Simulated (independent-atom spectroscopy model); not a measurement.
Model calculation of the angle-resolved photoelectron peak ratio of a uniform film on a substrate, with effective attenuation lengths from TPP-2M inelastic mean free paths (nominal band gaps) corrected for elastic scattering by the single-scattering albedo, Dirac-Hartree-Slater cross sections, magic-angle geometry in the dipole approximation. Angles are from the surface normal. Film GaP (3.87 g/cm³) on InP (4.81 g/cm³), photon energy 5414.7 eV, peaks Ga 2s (film) and In 2p3/2 (substrate).

Attenuation lengths: 6.69 nm for the film peak in the film, 3.06 nm for the substrate peak in the film and 2.98 nm in the substrate.

Task: The model is R = R∞·[1 − exp(−d/(L_f cos θ))]/exp(−d/(L_s cos θ)), with L_f and L_s the lengths of the film and substrate peaks in the film, and R∞ = 0.3718 the ratio of the two bulk signals. How thick is the film?

| emission angle (°) | film/substrate ratio |
| --- | --- |
| 0 | 0.0388 |
| 10 | 0.0395 |
| 20 | 0.0417 |
| 30 | 0.0459 |
| 40 | 0.0531 |
| 45 | 0.0585 |
| 50 | 0.0657 |
| 55 | 0.0758 |

Result: d = 0.60 nm. At normal emission 1 − exp(−d/L_f) = 0.0858 and exp(−d/L_s) = 0.822, which gives R ≈ 0.0388.
